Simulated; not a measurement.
An input:

Input:
```yaml
crystal:
  lattice:
    - [3.3358041482, 0.0, 0.0]
    - [0.0, 3.3358041482, 0.0]
    - [0.0, 0.0, 9.6834277032]
  atoms:
    - { symbol: Ta, position: [0.5, 0.0, 0.7560557561] }
    - { symbol: Ta, position: [0.0, 0.5, 0.2439442439] }
    - { symbol: Ta, position: [0.0, 0.5, 0.9234645817] }
    - { symbol: Ta, position: [0.5, 0.0, 0.0765354183] }
    - { symbol: Se, position: [0.0, 0.5, 0.6335517328] }
    - { symbol: Se, position: [0.5, 0.0, 0.3664482672] }
kpoints:
  mp_grid: { grid: [12, 12, 5] }
basis: { xc_grid: 2 }
hamiltonian:
  xc: lda
  pseudopotentials: { kind: paw }
scf:
  occupations: { method: gaussian, width: 0.05 }
relax:
  f_tol: 0.002
  max_steps: 60
  cell: { stress_tol: 0.015 }
output: { eigenvalues: true }
```

Question: How many symmetry operations and irreducible k-points will the run report?

Answer: 16 operations, 84 of 720 k-points.

Question: With a cutoff of 420 eV, how many plane waves at Γ?

Answer: 2121.

It took around 2.0 core-minutes (rough) on shared server cores.

Space group P4/nmm. The first step of the workflow began from a Materials Project structure, measured or hypothetical; the Crystallography Open Database files this formula in space group No. 129, but the cells were not matched. Whether it is the stable phase at ambient conditions was not checked. Symmetry was held in the LDA relaxation; whether a distortion lowers the energy is not shown. No spin polarisation was allowed. A crystal of weakly bound layers computed without a dispersion correction: the cell and the soft elastic constants depend strongly on that. Spin–orbit coupling is left out wherever it is not named.

Potentials: the later of the program's two PAW sets.

The program is a plane-wave DFT code.
